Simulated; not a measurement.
Co$_{3}$Sn$_{2}$S$_{2}$:
```cif
data_Co3S2Sn2
_chemical_formula_sum 'Co3 Sn2 S2'
_space_group_name_H-M_alt 'P 1'
_space_group_IT_number 1
_cell_length_a 5.29517
_cell_length_b 5.29517
_cell_length_c 5.29517
_cell_angle_alpha 59.982
_cell_angle_beta 59.982
_cell_angle_gamma 59.982
loop_
_space_group_symop_operation_xyz
  'x, y, z'
loop_
_atom_site_label
_atom_site_type_symbol
_atom_site_fract_x
_atom_site_fract_y
_atom_site_fract_z
_atom_site_occupancy
Co1 Co 0.50000 0.00000 0.00000 1
Co2 Co 0.00000 0.50000 0.00000 1
Co3 Co 0.00000 0.00000 0.50000 1
Sn1 Sn 0.50000 0.50000 0.50000 1
Sn2 Sn 0.00000 0.00000 0.00000 1
S1 S 0.71828 0.71828 0.71828 1
S2 S 0.28172 0.28172 0.28172 1
```
The run started spin-polarised and ended ferromagnetic.

Relaxed with PBEsol.

### Question
Which orbitals make up the states near the Fermi level in PBEsol (plane waves, PAW)?

### Answer
Within 0.5 eV of the Fermi level: Co 3d 70 %, S 3p 14 %, Sn 5p 7 %, Sn 5s 6 %. Projections are on Löwdin-orthogonalised atomic valence shells; empty p or d shells of many metals are not among them.

### Question
Tabulate the density of states.

### Answer
States/eV per cell of 7 atoms, in 0.25 eV bins, energy from the Fermi level.

```tsv
E (eV)	total	Co 3d	S 3p	Sn 5p
-7.85	0.82	0.08	0.16	0.09
-7.60	0.46	0.06	0.09	0.05
-7.35	0.48	0.07	0.14	0.08
-7.10	1.29	0.17	0.58	0.28
-6.85	2.24	0.32	1.11	0.47
-6.60	3.61	0.57	1.86	0.67
-6.35	3.02	0.56	1.50	0.46
-6.10	3.48	0.69	1.67	0.50
-5.85	3.11	0.57	1.50	0.50
-5.60	2.31	0.50	1.03	0.28
-5.35	4.94	1.10	2.04	0.75
-5.10	3.90	1.02	1.70	0.48
-4.85	3.31	1.00	1.56	0.23
-4.60	3.97	1.28	1.94	0.27
-4.35	5.49	1.68	2.86	0.46
-4.10	7.51	2.40	3.94	0.64
-3.85	4.09	1.62	1.70	0.48
-3.60	2.52	1.47	0.26	0.57
-3.35	4.34	2.73	0.24	1.10
-3.10	8.76	5.57	0.30	2.54
-2.85	6.45	4.23	0.25	1.72
-2.60	6.74	5.40	0.24	0.82
-2.35	7.10	5.65	0.30	0.83
-2.10	5.61	4.54	0.31	0.46
-1.85	8.24	6.80	0.51	0.50
-1.60	7.37	6.04	0.57	0.41
-1.35	9.32	8.02	0.65	0.33
-1.10	14.57	12.77	1.01	0.37
-0.85	11.79	10.10	0.78	0.45
-0.60	6.50	5.31	0.37	0.47
-0.35	2.19	1.74	0.19	0.16
-0.10	2.35	1.63	0.34	0.18
0.15	5.92	4.20	0.83	0.34
0.40	4.20	2.66	0.72	0.31
0.65	4.06	2.43	0.70	0.40
0.90	2.09	1.00	0.34	0.42
1.15	2.09	0.86	0.34	0.57
1.40	2.75	1.00	0.43	0.91
1.65	3.68	1.20	0.57	1.29
1.90	3.33	0.98	0.56	1.23
2.15	3.74	0.98	0.66	1.50
2.40	3.70	0.93	0.68	1.47
2.65	2.83	0.62	0.47	1.19
2.90	1.65	0.29	0.27	0.80
3.15	2.53	0.40	0.44	1.30
3.40	4.88	0.72	0.89	2.57
3.65	3.79	0.57	0.61	2.03
3.90	3.78	0.50	0.54	1.99
4.15	3.09	0.43	0.44	1.57
4.40	2.01	0.28	0.21	0.84
4.65	1.03	0.09	0.05	0.28
```

Space group R-3m. The first step of the workflow began from a Materials Project structure, measured or hypothetical; the Crystallography Open Database files this formula in space group No. 166, but the cells were not matched. Whether it is the stable phase at ambient conditions was not checked. Symmetry was held in the PBEsol relaxation; whether a distortion lowers the energy is not shown. Spin order of the final state: ferromagnetic, the only order run, not a proven ground state. No Hubbard U is applied. The compound may be a true metal, but semilocal functionals without U, or a wrong spin order, can also close a gap. Scalar-relativistic: spin–orbit coupling is off unless named, which matters more the heavier the elements.

Potentials: the later of the program's two PAW sets.
